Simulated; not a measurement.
Question: Each is relaxed and computed with PBEsol in a plane-wave PAW code. Which is the only one with a gap?
A) WC, rock salt
B) LaWN3, R3c (La on 6a, W on 6a, N on 18b)
C) W2C, P-3m1 (C on 1a, W on 2d)
D) Si2W, MoSi2 or CaC2 type

Answer: B, LaWN3, R3c (La on 6a, W on 6a, N on 18b). LaWN3: gap 0.98 eV (indirect); W2C: metal; WC: metal; Si2W: metal. Not the usual ambient phase: WC, rock salt. Standing as an ambient phase not checked: LaWN3, R3c (La on 6a, W on 6a, N on 18b). All cells were relaxed under the symmetry of their starts (and spin orders); stability against distortions was not tested throughout. Rows with no word on spin ran without spin polarisation. Spin–orbit coupling is left out wherever it is not named.

Potentials: the later of the program's two PAW sets.
